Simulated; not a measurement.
An input:

Input:
```yaml
crystal:
  lattice:
    - [3.8126040353, 0.0, 0.0]
    - [-1.9063020176, 3.3018119491, 0.0]
    - [0.0, 0.0, 6.150521]
  atoms:
    - { symbol: Zr, position: [0.0, 0.0, 0.0] }
    - { symbol: Se, position: [0.3333333333, 0.6666666667, 0.252] }
    - { symbol: Se, position: [0.6666666667, 0.3333333333, 0.748] }
kpoints:
  mp_grid: { grid: [7, 7, 4] }
basis: { xc_grid: 2 }
hamiltonian:
  xc: lda
  pseudopotentials: { kind: paw }
scf:
  occupations: { method: gaussian, width: 0.05 }
relax:
  f_tol: 0.02
  max_steps: 150
  cell: {}
output: { eigenvalues: true }
```

**Question.** How many symmetry operations and irreducible k-points will the run report?

**Answer.** 12 operations, 28 of 196 k-points.

**Question.** With a cutoff of 420 eV, how many plane waves at Γ?

**Answer.** 1509.

It took about 24 core-seconds (a rough figure) on shared server cores.

Space group P-3m1 (CdI2 type). The cell was relaxed with LDA under the symmetry of its start. No spin polarisation was allowed. A crystal of weakly bound layers computed without a dispersion correction: the cell and the soft elastic constants depend strongly on that.

Potentials: the later of the program's two PAW sets.

The program is a plane-wave DFT code.
